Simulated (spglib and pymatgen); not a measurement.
## LaScO3 structure problem

Space group Pnma (No. 62); a = 5.804 Å, b = 8.102 Å, c = 5.685 Å, α = β = γ = 90.00°

```json
[
 {"atom": "La", "site": "4c", "symmetry": ".m.", "x": "0.4554", "y": "0.2500", "z": "0.4885"},
 {"atom": "Sc", "site": "4b", "symmetry": "-1", "x": "0.0000", "y": "0.0000", "z": "0.5000"},
 {"atom": "O", "site": "4c", "symmetry": ".m.", "x": "0.0338", "y": "0.2500", "z": "0.6005"},
 {"atom": "O", "site": "8d", "symmetry": "1", "x": "0.2037", "y": "0.0535", "z": "0.2036"}
]
```

Problem. Compute the powder pattern for Cu Kα1 radiation (λ = 1.54056 Å).

Solution. Simulated powder pattern, Cu Kα1, λ = 1.54056 Å (kinematic, ideal powder, no thermal factors, no anomalous dispersion; the 30 strongest lines at most, above 1 %, up to 2θ = 90°):

```
2θ (°)  I/Imax (%)    hkl
------  ----------  -----
21.87           24  (101)
21.92           14  (020)
24.50         10.0  (111)
30.79           22  (200)
31.16          100  (121)
31.45           23  (002)
32.75          5.9  (210)
38.12           13  (220)
38.66           15  (022)
40.06          4.5  (131)
44.59           24  (202)
44.70           15  (040)
45.86          4.3  (230)
46.04          7.2  (212)
50.22          3.4  (222)
50.30          5.7  (141)
51.09           12  (311)
54.98           13  (321)
55.26           10  (240)
55.67           12  (042)
55.80           24  (123)
61.09          6.0  (331)
64.98           12  (242)
65.28          3.3  (410)
73.73          4.7  (323)
73.90          8.5  (161)
74.26          4.0  (412)
78.80          3.3  (351)
82.72          4.3  (432)
86.31          4.4  (511)
```

Coordinates from mp-31116 of the Materials Project (computed, not measured). Worked out with spglib and pymatgen to 0.01 Å.
